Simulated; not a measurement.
The relaxed structure here is a generated cell of Be: the first start was made by placing the elements on the sites of a structure type, and the end was not matched to a known phase here, so it may be hypothetical. Known forms of Be include space group No. 194.

One stationary structure of Be. Computed with r2SCAN (plane waves to 500 eV, PAW, scalar-relativistic).

```cif
data_Be
_chemical_formula_sum 'Be1'
_space_group_name_H-M_alt 'P 1'
_space_group_IT_number 1
_cell_length_a 2.23360
_cell_length_b 2.23360
_cell_length_c 2.23360
_cell_angle_alpha 60.000
_cell_angle_beta 60.000
_cell_angle_gamma 60.000
loop_
_space_group_symop_operation_xyz
  'x, y, z'
loop_
_atom_site_label
_atom_site_type_symbol
_atom_site_fract_x
_atom_site_fract_y
_atom_site_fract_z
_atom_site_occupancy
Be1 Be 0.00000 0.00000 0.00000 1
```

Q: Determine the symmetry and give the standard cell with its independent sites.

A: Space group Fm-3m (No. 225); a = 3.159 Å, b = 3.159 Å, c = 3.159 Å, α = 90.00°, β = 90.00°, γ = 90.00°

| atom | site | symmetry | x | y | z |
|---|---|---|---|---|---|
| Be | 4a | m-3m | 0.0000 | 0.0000 | 0.0000 |

This is the fcc (Cu type).

Q: Give the shortest distances between elements (the closest pairs, up to four, under 3.6 Å).

A: Be–Be 2.23 Å.

- Volume per atom: 7.88 Å³
- Band gap: no gap (metallic)
- Density of states at the Fermi level: about 0.13 states/eV/atom (0.05 eV Fermi–Dirac broadening, 25×25×25 k-mesh)

The run was made without spin polarisation.

The relaxation began from a disturbed two-atom cell of low symmetry (P-1) and rose to Fm-3m by itself.

It was reached from a disturbed copy of a Pm-3m (No. 221) cell (simple cubic type), against which it lies -0.97 eV/atom.
